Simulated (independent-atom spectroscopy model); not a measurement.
**X-ray reflectivity of Cr / Si**

Simulated: specular X-ray reflectivity by Parratt recursion with Névot-Croce roughness and Henke factors; no beam divergence or background; θ is the grazing angle of incidence, not 2θ. Photon energy 8047.8 eV; layers from the top.

```csv
layer,density (g/cm³),thickness (nm),roughness of its top (nm)
Cr,6.78,4.11,0.11
Si,2.33,substrate,0.5
```

(θ (°), log₁₀ R): (0.100, -0.03), (0.150, -0.05), (0.200, -0.08), (0.250, -0.36), (0.300, -0.57), (0.350, -0.75), (0.400, -0.91), (0.450, -1.06), (0.500, -1.21), (0.550, -1.36), (0.600, -1.52), (0.650, -1.68), (0.700, -1.85), (0.750, -2.02), (0.800, -2.21), (0.850, -2.42), (0.900, -2.63), (0.950, -2.87), (1.000, -3.13), (1.050, -3.38), (1.100, -3.60), (1.150, -3.70), (1.200, -3.69), (1.250, -3.63), (1.300, -3.56), (1.350, -3.51), (1.400, -3.48), (1.450, -3.47), (1.500, -3.48), (1.550, -3.50), (1.600, -3.54), (1.650, -3.60), (1.700, -3.67), (1.750, -3.75), (1.800, -3.84), (1.850, -3.94), (1.900, -4.05), (1.950, -4.16), (2.000, -4.27), (2.050, -4.38), (2.100, -4.46), (2.150, -4.53), (2.200, -4.56), (2.250, -4.58), (2.300, -4.58), (2.350, -4.57), (2.400, -4.57), (2.450, -4.57), (2.500, -4.57), (2.550, -4.59)

The reflectivity stays below one half from 0.25° on. Away from its ends the grid shows 1 minimum deeper than 0.02 in log₁₀ R, and log₁₀ R is -4.6 at 2.55°.
